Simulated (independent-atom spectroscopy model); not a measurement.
**X-ray fluorescence of LuCrO₄**

Material: LuCrO₄, density 6.313 g/cm³ (from a cell in the Crystallography Open Database). Simulated primary fluorescence of a thick homogeneous sample (Sherman equation, xraylib cascade cross sections); no secondary enhancement or detector response. Only a fixed set of main lines is modelled (Kα, Kβ; from Sc Lℓ, Lη, Lα, Lβ1-4,6,15, Lγ1-3; from Gd Mα and Mβ, which are rough), and Siegbahn partners within 80 eV are merged at their weighted mean. Lines under 1 keV or 0.3 % are left out.

Conditions: 40 keV photons, incidence 30°, take-off 60° from the surface.

```csv
energy (keV),assignment,relative intensity,depth (μm)
1.582,"Lu Mα1,2",2.3,0.92
1.633,Lu Mβ,0.40,0.54
5.412,"Cr Kα1,2",17.6,4.9
5.947,"Cr Kβ1,3",2.8,6.2
6.753,Lu Lℓ,3.2,5.9
7.650,"Lu Lα1,2",100.0,8.2
7.857,Lu Lη,1.9,8.8
8.607,Lu Lβ4,28.1,11
8.709,Lu Lβ1,92.5,11
8.738,Lu Lβ6,1.5,11
8.847,Lu Lβ3,39.2,12
9.048,"Lu Lβ2,15",26.0,12
10.144,Lu Lγ1,12.3,8.4
10.490,"Lu Lγ2,3",10.3,7.1
```

The depth is the 1/e sampling depth of each line in this geometry.

Q: How do the shares of the listed intensity compare with the atomic fractions?

A: Lu: 93.9 % of the intensity, 16.7 % of the atoms; Cr: 6.1 % of the intensity, 16.7 % of the atoms. Excitation, fluorescence yield and absorption in the matrix differ from line to line. No peak is listed for O (not excited, outside the range or under the cut).
